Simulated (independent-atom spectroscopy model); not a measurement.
**Angle-resolved photoemission from 15 nm GaP on GaN**

Simulated: angle-resolved photoelectron peak ratio of a uniform film on a substrate, with effective attenuation lengths from TPP-2M inelastic mean free paths (nominal band gaps) corrected for elastic scattering by the single-scattering albedo, Dirac-Hartree-Slater cross sections, magic-angle geometry in the dipole approximation. Angles are from the surface normal. Film GaP (3.81 g/cm³) on GaN (6.15 g/cm³), photon energy 5414.7 eV, peaks P 1s (film) and N 1s (substrate).

Attenuation lengths: 5.50 nm for the film peak in the film, 8.01 nm for the substrate peak in the film and 6.39 nm in the substrate.

The ratio is R = R∞·[1 − exp(−d/(L_f cos θ))]/exp(−d/(L_s cos θ)), with L_f and L_s the first two lengths and R∞ = 9.094 the ratio of the bulk signals, which holds the third.

```tsv
emission angle (°)	film/substrate ratio
0	55.3
10	57.1
20	63.1
30	75.7
40	102
45	126
50	165
55	236
```
